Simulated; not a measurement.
Crystals of one structure type (rock salt), relaxed and computed with PBEsol (plane waves, PAW).

```csv
crystal,a (Å),ΔH_f (eV/atom),B₀ by P(V) fit (GPa),"highest Γ mode, no LO–TO term (cm⁻¹)"
AlRu,4.930,0.22,156,335
ZrRu,5.287,0.10,154,170
NbRu,5.134,0.43,206,189
MoRu,…,…,…,…
```

### Question
What belongs in the gaps?

### Answer

- MoRu, a (Å): 5.043
- MoRu, ΔH_f (eV/atom): 0.95
- MoRu, B₀ by P(V) fit (GPa): 236
- MoRu, highest Γ mode, no LO–TO term (cm⁻¹): 92

Typed or built starts, not in the databases checked: AlRu, rock salt; ZrRu, rock salt; NbRu, rock salt; MoRu, rock salt. Unstable at this level: AlRu, rock salt; ZrRu, rock salt; NbRu, rock salt; MoRu, rock salt. All cells were relaxed under the symmetry of their starts (and spin orders); stability against distortions was not tested throughout. Rows with no word on spin ran without spin polarisation. Scalar-relativistic: spin–orbit coupling is off unless named, which matters more the heavier the elements.

Potentials: the earlier of the program's two PAW sets. The files were generated under PBE; for other functionals the program regenerates the frozen cores, and for LDA and PBEsol the local potential too.

Formation energies count from the lowest solids of the elements computed at the same level, not from gases.
